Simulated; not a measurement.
Clean, relaxed (100) surface of LiCl, space group Fm-3m (No. 225) (top face towards +c; atoms held fixed, by place in the list: 1, 2):

```
CELL_PARAMETERS angstrom
3.57996 0.00000 0.00000
0.00000 3.57996 0.00000
0.00000 0.00000 22.06282
ATOMIC_POSITIONS crystal
Li 0.50000 0.50000 0.38526
Cl 0.00000 0.00000 0.38526
Li 0.00000 0.00000 0.50091
Cl 0.50000 0.50000 0.49875
Li 0.50000 0.50000 0.60913
Cl 0.00000 0.00000 0.61675
```

These are results of an electronic-structure code, DFT PBEsol, scalar-relativistic, plane waves, PAW, not measurements. Plane waves to 420 eV, a k mesh through Γ of 8×8×1 on the computed 6-atom cell and Gaussian smearing (0.05 eV); no spin polarisation. The cell repeats along c with a dipole correction in the vacuum.

With the adsorbate the run is spin-polarised, so any moments that the slab's own atoms take up count into E_ads.

Co (atom) is adsorbed on the top face, one adsorbate per 12.8 Å², and relaxed from 3 starting sites (fractions of a and b). The adsorption energy is E(slab + adsorbate) − E(slab) − E(free adsorbate, spin-polarised where open-shell). Heights count from the highest slab atom after relaxation. Δp counts per cell along +c. Bonded neighbours lie within 1.25 times the sum of covalent radii (1.35 for H) and, on that scale, within 12 % of the closest. With the adsorbate the cell is lengthened along c to keep the vacuum.

| start | ends at | E_ads (eV) | height (Å) | shortest contact | Δp (e·Å) |
| --- | --- | --- | --- | --- | --- |
| top (Cl) at (0.00, 0.00) | (0.00, 0.00), 1 bonded neighbour (Cl) | -1.44 | 1.93 | Co–Cl 2.25 Å | -0.068 |
| hollow (Cl-Cl) at (0.00, 0.50) | (0.00, 0.50), 4 bonded neighbours (Cl and Li) | -1.42 | 1.08 | Co–Cl 2.09 Å | -0.127 |
| bridge (Li-Cl) at (0.75, 0.25) | (0.00, 0.00), 1 bonded neighbour (Cl) | -1.44 | 1.93 | Co–Cl 2.25 Å | -0.065 |


Each end is the local minimum or symmetric point that its start leads to. The slab is only 5.1 Å thick, so the energies aren't converged with thickness.

The ends differ in their magnetic moment (2.0, 1.0, 2.0 μB a cell), so part of the order can come from the spin state that each run reached.

The cell holds one magnetic atom, so it can only be ferromagnetic; an antiferromagnetic order may lie lower. In some of the runs charge leaks into the vacuum, so their work functions can be off. Semilocal functionals without U can misjudge the magnetic state of such a slab.

Wall-clock times, where recorded: PBEsol cell relaxation (2 atoms), 5.5 s; PBEsol single point, 3.4 min; PBEsol relaxation (4 runs, 6 to 7 atoms), 25 s to 10 min each. They ran on one thread of Arm Neoverse N1 or Intel Xeon Platinum 8488C (Sapphire Rapids), where recorded. This isn't a like-for-like benchmark. Some hosts were shared with other jobs. The program was a development build.
